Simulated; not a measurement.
Crystals of one structure type (rock salt) and one family of elements, relaxed and computed with DFT-PBEsol with PAW potentials.

```csv
crystal,V (Å³/atom),B₀ by P(V) fit (GPa)
CaO,13.54,115
SrO,16.80,93.8
MgSe,20.23,64.7
BaO,20.68,77.7
CaSe,25.26,52.0
MgTe,25.75,?
SrTe,36.05,35.7
```

Q: Fit a straight line to ln B₀ against ln V and predict the withheld value.

A: Least squares on the 6 shown rows: ln B₀ = -1.23 × ln V + (7.969), with a scatter of 7 %. For MgTe this gives 53.2. The run itself gave 49.9, within the scatter.

Standing as an ambient phase not checked: MgTe, rock salt. All cells were relaxed under the symmetry of their starts (and spin orders); stability against distortions was not tested throughout. Scalar-relativistic: spin–orbit coupling is off unless named, which matters more the heavier the elements.

Potentials: the later of the program's two PAW sets.
